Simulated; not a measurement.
Bi:
```yaml
crystal:
  lattice:
    - [2.24670, 1.29713, 3.83333]
    - [-2.24670, 1.29713, 3.83333]
    - [0.00000, -2.59427, 3.83333]
  atoms:
    - { symbol: Bi, position: [0.23717, 0.23717, 0.23717] }
    - { symbol: Bi, position: [0.76283, 0.76283, 0.76283] }
```

Relaxed with LDA. Special points in fractions of this cell's reciprocal vectors: Γ (0.000, 0.000, 0.000); T (0.500, 0.500, 0.500); H2 (0.757, 0.243, 0.500); H0 (0.500, -0.243, 0.243); L (0.500, 0.000, 0.000); S0 (0.372, -0.372, 0.000); S2 (0.628, 0.000, 0.372); F (0.500, 0.000, 0.500).

Task: List the band energies nearest the Fermi level at these points for LDA (plane waves, PAW).

Result: In eV from the Fermi level; about four levels below and three above (degenerate sets whole), none deeper than 8.9 eV; points with the same levels are listed once.

| k | below | above |
|---|---|---|
| Γ | -7.41 -1.54 -1.31 -1.31 | 2.79 3.09 3.09 |
| T | -0.85 -0.55 -0.55 | 0.47 0.47 0.56 |
| H2 | -4.32 -4.27 -0.28 | 0.65 5.18 5.19 |
| L | -1.14 -1.03 -0.29 -0.25 | 0.36 0.75 7.82 |
| S0 | -4.65 -2.63 -2.60 | 3.17 3.24 4.65 |
| F | -5.01 -3.22 -3.10 | 2.45 5.15 5.47 |

Space group R-3m (A7 (α-As type)). The LDA relaxation kept the symmetry of its start. The Fermi level of a semimetal is unsure by some 0.05 eV on such meshes. Spin–orbit coupling is left out wherever it is not named.

Potentials: the earlier of the program's two PAW sets. The files were generated under PBE; for other functionals the program regenerates the frozen cores, and for LDA and PBEsol the local potential too.
